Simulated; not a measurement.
BaHCl:
Space group P4/nmm, origin choice 1 (No. 129); a = b = 4.4181 Å, c = 7.2667 Å, α = β = γ = 90.00°

```csv
atom,site,symmetry,x,y,z
Cl,2c,4mm,0.0000,0.5000,0.3452
Ba,2c,4mm,0.5000,0.0000,0.2065
H,2a,-4m2,0.0000,0.0000,0.0000
```

Relaxed at zero pressure with the unnamed program at the PBE level (PAW).

### Question
The volume is raised by 9 % and shape and atoms relax at that volume. What pressure results, and how do the axes share the change?

### Answer
-2.3 GPa; a 2.4 %, b 2.4 %, c 4.0 %; the energy rises by 17 meV/atom.

### Question
The gap sampled on the k-mesh is 3.46 eV before. And after?

### Answer
3.70 eV.

### Question
Give the new structure.

### Answer

Space group P4/nmm, origin choice 1 (No. 129); a = b = 4.524 Å, c = 7.554 Å, α = β = γ = 90.00°

```json
[
 {"atom": "Cl", "site": "2c", "symmetry": "4mm", "x": "0.0000", "y": "0.5000", "z": "0.3453"},
 {"atom": "Ba", "site": "2c", "symmetry": "4mm", "x": "0.5000", "y": "0.0000", "z": "0.2052"},
 {"atom": "H", "site": "2a", "symmetry": "-4m2", "x": "0.0000", "y": "0.0000", "z": "0.0000"}
]
```

The phase is kept; no other phase was compared at this pressure.

The workflow started from an entry of the Crystallography Open Database (COD). Its standing as an ambient phase is unchecked. Symmetry was held in the PBE relaxation; whether a distortion lowers the energy is not shown. Spin–orbit coupling is left out wherever it is not named.

Potentials: the later of the program's two PAW sets.
